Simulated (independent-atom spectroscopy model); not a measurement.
Simulated ion backscattering from a thin film (Rutherford cross sections with L'Ecuyer screening, mean atomic weights, no energy loss or resonances); ideal resolution, and atoms about as light as the ion give no peak. Conditions: 3 MeV ⁷Li ions, scattering angle 120°.

**Question.** Which composition gives this spectrum?

```csv
energy (keV),relative intensity
2243,41.8
2461,86.6
2656,100.0
```

In this model the signal per atom, relative to the largest, is 0.209 for the peak at 2243, 0.433 for the peak at 2461, 1.00 for the peak at 2656.

A. YbGe₂Pd
B. Yb₃Ge₄Pd₄
C. YbGePd
D. YbGe₂Pd₂

**Answer.** D. Assignments: 2243 Ge, 2461 Pd, 2656 Yb. Intensity over signal per atom gives Ge 41.8/0.209 ≈ 200, Pd 86.6/0.433 ≈ 200, Yb 100.0/1.00 ≈ 100, in the ratio 2 : 2 : 1.
